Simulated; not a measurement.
Input and command of a plane-wave DFT calculation:

```yaml
crystal:
  lattice:
    - [3.96034437, 0.0, 0.0]
    - [0.0, 3.96034437, 0.0]
    - [0.0, 0.0, 3.96034437]
  atoms:
    - { symbol: Ta, position: [0.5, 0.5, 0.5] }
    - { symbol: O, position: [0.0, 0.5, 0.5], spin: 0.35 }
    - { symbol: O, position: [0.5, 0.5, 0.0], spin: 0.35 }
    - { symbol: O, position: [0.5, 0.0, 0.5], spin: 0.35 }
basis:
  ecutwfc: 420
kpoints:
  mp_grid: { grid: [10, 10, 10] }
hamiltonian:
  xc: pbesol
scf:
  occupations: { method: gaussian, width: 0.1 }
output:
  forces: true
  stress: true
  eigenvalues: true
  populations: true
magnetization:
  spin_polarized: true
relax:
  adjacent_minimum: "off"
  f_tol: 0.01
  max_steps: 60
  cell: { stress_tol: 0.05 }
```

```bash
dft run input.yaml --threads 1 --pin off --max-ram 2560MiB --backend cpu --events-out ev --progress --plain --runs-dir out
```

Processor: Intel(R) Xeon(R) Processor @ 2.70GHz, 1 thread, on a host shared with other jobs.

How long does it run, and how much memory does it take?

About 91 s on 1 thread of Intel(R) Xeon(R) Processor @ 2.70GHz, with other jobs on the host, peak memory 0.45 GiB. It solves 21 bands at 56 k points (the mesh reduced by the symmetry that the task leaves, which can be less than the crystal's) with about 1189 plane waves (on the last cell), in 93 SCF iterations over 6 ionic steps.
